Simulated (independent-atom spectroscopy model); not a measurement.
## KNbF₆: electron backscattering and penetration

Material: KNbF₆, density 3.03 g/cm³ (from a cell in the Crystallography Open Database). Simulated by single-scattering Monte Carlo in a thick homogeneous target (6000 tracks per energy, so values carry statistical noise): Dirac partial-wave elastic cross sections of free atoms and continuous slowing down by the Joy-Luo formula, without straggling or secondary electrons. Tracks are followed down to 3 % of the beam energy or 100 eV, whichever is larger.

Beam tilt 60° from the normal.

```
beam (keV)  backscatter coefficient  mean exit energy / beam energy  depth holding 99 % of tracks (nm)  median deposition depth (nm)  radius holding 90 % of exits (nm)
         5                     0.43                            0.73                                260                            66                                180
        25                     0.43                            0.75                               3900                          1100                               2600
        30                     0.44                            0.75                               5200                          1400                               3600
```

Run: 1.6 s of CPU time on 1 thread of Intel(R) Xeon(R) Processor @ 2.60GHz (shared host), peak memory 0.87 GiB.
